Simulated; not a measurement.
## Two states of FeP

```
Fe P
1.0
     5.04488    2.52244    2.52244
     2.52244    5.04488    2.52244
     2.52244    2.52244    5.04488
Fe P
2 2
Direct
  0.00000 0.00000 0.00000
  0.50000 0.50000 0.50000
  0.25000 0.25000 0.25000
  0.75000 0.75000 0.75000
```

Level: r2SCAN, with U_eff = 2.17 eV on Fe d (all-electron-ortho-atomic projectors); 500 eV; 6×6×6 Γ-centred mesh; gaussian occupations (width 0.013 eV); the program, fixed geometry.

State A: Fe1 up, Fe2 down (collinear spin). State B: Fe1 up, Fe2 up (collinear spin).

**Question.** Which state is lower, and how do they differ?

**Answer.** State A is lower by 32.8 meV an atom at zero smearing.

```tsv
state	free energy (meV/atom)	largest moment in a small sphere (μB)	net moment (μB/cell)	gap on mesh (eV)	pressure (GPa)	largest force (eV/Å)
A	0.0	3.44	0.00	metal	-1.6	0.00
B	32.8	3.23	6.14	metal	-4.0	0.16
```

Origin: a known structure type with other elements, at an estimated volume, so it need not be a known compound. Caveats: the k mesh is coarse if the cell is a metal; the state breaks the symmetry of the cell.

Time and hardware: of two timed runs behind this (inputs of 4 atoms), the shorter took 2.5 min of wall time and the longer 3.7 min, on one thread (processor not recorded). The program was a development build.
